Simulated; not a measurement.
## LaGa₂, vacancy hop by nudged elastic band

input.yaml:

```yaml
crystal:
  lattice:
    - [8.725682, 5.8e-07, 0.0]
    - [-4.3628415, 7.55666371, 0.0]
    - [0.0, 0.0, 8.919586]
  atoms:
    - { symbol: Ga, position: [0.16793589, 0.33604964, 0.25206869] }
    - { symbol: Ga, position: [0.33744427, 0.1681406, 0.24950348] }
    - { symbol: La, position: [-0.00311112, -0.00355861, 0.00184628] }
    - { symbol: Ga, position: [0.16819378, 0.33419672, 0.74812606] }
    - { symbol: Ga, position: [0.33299199, 0.16684719, 0.75000871] }
    - { symbol: La, position: [-0.00100502, -0.00171251, 0.50338115] }
    - { symbol: Ga, position: [0.1635745, 0.83351302, 0.25273809] }
    - { symbol: Ga, position: [0.33001268, 0.66249757, 0.24923357] }
    - { symbol: Ga, position: [0.16717044, 0.83307576, 0.75143696] }
    - { symbol: Ga, position: [0.33543501, 0.66617358, 0.74829295] }
    - { symbol: La, position: [-0.0047131, 0.50196465, 0.49697569] }
    - { symbol: Ga, position: [0.66945069, 0.33674787, 0.25382376] }
    - { symbol: Ga, position: [0.84067118, 0.17195225, 0.24847992] }
    - { symbol: La, position: [0.49790105, 0.00271656, -0.00029569] }
    - { symbol: Ga, position: [0.669373, 0.33214112, 0.75254006] }
    - { symbol: Ga, position: [0.82965807, 0.1631191, 0.74873186] }
    - { symbol: La, position: [0.49710102, -0.00098037, 0.49905609] }
    - { symbol: Ga, position: [0.6689943, 0.83770652, 0.25015956] }
    - { symbol: Ga, position: [0.83622631, 0.6680634, 0.25187778] }
    - { symbol: La, position: [0.49720993, 0.49739527, 0.00143496] }
    - { symbol: Ga, position: [0.66985955, 0.832892, 0.74986541] }
    - { symbol: Ga, position: [0.83318926, 0.66264501, 0.74491528] }
    - { symbol: La, position: [0.50047281, 0.5017813, 0.49862077] }
kpoints:
  mp_grid: { grid: [2, 2, 2] }
magnetization:
  spin_polarized: false
scf:
  occupations: { method: gaussian, width: 0.1 }
hamiltonian:
  pseudopotentials: { kind: paw }
  xc: pbe
basis:
  ecutwfc: 420
neb:
  images: 5
  relax_end_points: true
  climbing: true
  f_tol: 0.1
  max_iterations: 40
  order_check: false
  final_atoms:
    - { symbol: Ga, position: [0.16793589, 0.33604964, 0.25206869] }
    - { symbol: Ga, position: [0.33744427, 0.1681406, 0.24950348] }
    - { symbol: La, position: [-0.00311112, -0.00355861, 0.00184628] }
    - { symbol: Ga, position: [0.16819378, 0.33419672, 0.74812606] }
    - { symbol: Ga, position: [0.33299199, 0.16684719, 0.75000871] }
    - { symbol: La, position: [-0.00100502, -0.00171251, 0.50338115] }
    - { symbol: Ga, position: [0.1635745, 0.83351302, 0.25273809] }
    - { symbol: Ga, position: [0.33001268, 0.66249757, 0.24923357] }
    - { symbol: Ga, position: [0.16717044, 0.83307576, 0.75143696] }
    - { symbol: Ga, position: [0.33543501, 0.66617358, 0.74829295] }
    - { symbol: La, position: [-0.0047131, 0.50196465, 0.49697569] }
    - { symbol: Ga, position: [0.66945069, 0.33674787, 0.25382376] }
    - { symbol: Ga, position: [0.84067118, 0.17195225, 0.24847992] }
    - { symbol: La, position: [0.49790105, 0.00271656, -0.00029569] }
    - { symbol: Ga, position: [0.669373, 0.33214112, 0.75254006] }
    - { symbol: Ga, position: [0.82965807, 0.1631191, 0.74873186] }
    - { symbol: La, position: [0.49710102, -0.00098037, 0.49905609] }
    - { symbol: Ga, position: [0.6689943, 0.83770652, 0.25015956] }
    - { symbol: Ga, position: [0.83622631, 0.6680634, 0.25187778] }
    - { symbol: La, position: [0.00157982, 0.49752581, 0.00244184] }
    - { symbol: Ga, position: [0.66985955, 0.832892, 0.74986541] }
    - { symbol: Ga, position: [0.83318926, 0.66264501, 0.74491528] }
    - { symbol: La, position: [0.50047281, 0.5017813, 0.49862077] }
```

Run with:

```bash
dft run input.yaml --threads 4 --pin off --max-ram 8192MiB --backend cpu --events-out ev --progress --plain --runs-dir out
```

Origin of the cell: a database entry, scaled a little.

The cell is 2×2×2 cells of LaGa2 with one La taken out; atom 20 (La) hops into the empty site, 4.33 Å away before the end points are relaxed. All atoms were shaken by about 0.02 Å first.

Output (shortened):

```
SCF iter   1: F=—  HF=-104291.025459 eV  Δρ=1.98e-3  dr2=5.87e-2
SCF iter   2: F=—  HF=-104291.013083 eV  Δρ=8.72e-4  dr2=7.07e-3  defer=67
SCF iter   3: F=—  HF=-104291.013341 eV  Δρ=5.49e-4  dr2=3.58e-3  defer=67
[… 2 lines left out …]
SCF iter   6: F=—  HF=-104291.012436 eV  Δρ=1.65e-5  dr2=1.74e-6  defer=67
SCF iter   7: F=—  HF=-104291.012437 eV  Δρ=4.36e-6  dr2=1.78e-7  defer=67
SCF iter   8: F=-104291.012437 eV  HF=-104291.012437 eV  Δρ=1.43e-6  dr2=1.68e-8
NEB iter   1: max|band force component| = 2.415e0 eV/Å  barrier→ = 3.5035 eV  barrier← = 3.5038 eV  Δτ_max = 0.2000 Å  (63 SCF iters)
NEB iter   2: max|band force component| = 1.218e0 eV/Å  barrier→ = 1.9947 eV  barrier← = 1.9950 eV  Δτ_max = 0.1979 Å  (44 SCF iters)
NEB iter   3: max|band force component| = 4.048e-1 eV/Å  barrier→ = 1.3977 eV  barrier← = 1.3980 eV  CI = image 3  Δτ_max = 0.1834 Å  (40 SCF iters)
NEB iter   4: max|band force component| = 2.479e-1 eV/Å  barrier→ = 1.1310 eV  barrier← = 1.1313 eV  CI = image 3  Δτ_max = 0.1188 Å  (50 SCF iters)
NEB iter   5: max|band force component| = 1.180e-1 eV/Å  barrier→ = 1.0942 eV  barrier← = 1.0945 eV  CI = image 3  Δτ_max = 0.1995 Å  (44 SCF iters)
NEB iter   6: max|band force component| = 2.464e-1 eV/Å  barrier→ = 1.0875 eV  barrier← = 1.0878 eV  CI = image 3  Δτ_max = 0.0994 Å  (41 SCF iters)
NEB iter   7: max|band force component| = 6.105e-2 eV/Å  barrier→ = 1.0835 eV  barrier← = 1.0838 eV  CI = image 3  Δτ_max = 0.0358 Å  (38 SCF iters)
NEB iter   8: max|band force component| = 6.105e-2 eV/Å  barrier→ = 1.0809 eV  barrier← = 1.0811 eV  CI = image 3  Δτ_max = 0.0243 Å  (8 SCF iters)
NEB iter   9: max|band force component| = 6.105e-2 eV/Å  barrier→ = 1.0798 eV  barrier← = 1.0801 eV  CI = image 3  Δτ_max = 0.0000 Å  (8 SCF iters)
--- NEB band (7 images, 9 band iterations, 336 SCF iterations, 65 more in tests of the images' electronic states and relaxations of end points) ---
  forward barrier  = 1.079840 eV
  backward barrier = 1.080115 eV
  lagrangian_above_aufbau_ev (what the smearing adds, to first order; not taken off the barriers): saddle image -0.043407 eV, end points -0.030451 and -0.031025 eV
  climbing image's point = of an order that was not read
  energies are F+E_penalty+E_count in eV, relative to image 0
  image     s (Å)  Δ vs image 0  max|band force component| (eV/Å)
      0    0.0000      0.000000                                 —
      1    1.0055      0.104724                          6.105e-2
      2    2.0186      0.697333                          3.851e-2
  *   3    3.0356      1.079840                          4.926e-2
      4    4.0354      0.706585                          3.675e-2
      5    5.0309      0.118988                          4.021e-2
      6    6.0264     -0.000276                                 —
```

The converged band:

| image | path over all atoms (Å) | ΔF (eV) | La x | y | z (Å) |
| --- | --- | --- | --- | --- | --- |
| 0 | 0.00 | 0.000 | 2.19 | 3.78 | 0.00 |
| 1 | 1.01 | 0.105 | 1.89 | 3.78 | 0.00 |
| 2 | 2.02 | 0.697 | 1.00 | 3.76 | 0.00 |
| 3 | 3.04 | 1.080 | 0.00 | 3.79 | 0.00 |
| 4 | 4.04 | 0.707 | -0.98 | 3.76 | 0.00 |
| 5 | 5.03 | 0.119 | -1.86 | 3.78 | 0.00 |
| 6 | 6.03 | 0.000 | -2.18 | 3.78 | 0.00 |

Highest image (3), forces in eV/Å:

```xyz
23
Lattice="8.726 0.000 0.000 -4.363 7.557 0.000 0.000 0.000 8.920" Properties=species:S:1:pos:R:3:forces:R:3 pbc="T T T" image=3
Ga   -0.001    2.406    2.883    0.019    0.003   -0.009
Ga    2.127    1.346    1.952    0.001   -0.011   -0.001
La    0.002   -0.163    0.001    0.017   -0.010    0.000
Ga   -0.001    2.407    6.040    0.018    0.003    0.008
Ga    2.127    1.342    6.963    0.001   -0.013    0.000
La   -0.003   -0.206    4.462    0.015   -0.007    0.000
Ga   -2.125    6.219    1.967    0.002    0.008   -0.005
Ga    0.004    5.149    2.888   -0.018    0.005   -0.002
Ga   -2.123    6.214    6.965    0.001    0.008    0.004
Ga    0.004    5.151    6.032   -0.018    0.005    0.002
La   -2.338    3.770    4.461   -0.032    0.049    0.000
Ga    4.366    2.510    2.345   -0.014    0.006    0.001
Ga    6.602    1.343    1.946    0.001    0.001    0.009
La    4.364    0.166    0.001   -0.016    0.003    0.001
Ga    4.366    2.510    6.577   -0.013    0.007   -0.003
Ga    6.602    1.341    6.971    0.001    0.000   -0.009
La    4.369    0.209    4.459   -0.015   -0.005    0.001
Ga    2.128    6.219    1.956   -0.004   -0.003    0.005
Ga    4.363    5.048    2.346    0.014   -0.002    0.002
La    0.001    3.791    0.001   -0.001   -0.016    0.000
Ga    2.127    6.216    6.972   -0.004   -0.004   -0.006
Ga    4.363    5.047    6.575    0.014   -0.002    0.000
La    2.342    3.780    4.461    0.031   -0.028    0.000
```

Barrier of this path: 1.08 eV forwards, 1.08 eV backwards, after 9 band iterations.

Caveats: no moments, though an odd count or open d shells may carry them; no spin-orbit coupling, though heavy elements are present; the k mesh is coarse if the cell is a metal; a small cell with a neutral vacancy and no spin, whose shape can make like sites unlike; the cell is held at a rescaled volume, and strain moves barriers; the hop was drawn among near neighbours and need not be the easiest path; few images and a loose tolerance, and neither the top nor the ends were tested for their order.

The run took 15 min on 4 threads of Intel(R) Xeon(R) Platinum 8488C (Sapphire Rapids), on a shared host, peak memory 4.9 GiB, from the program's own first density.
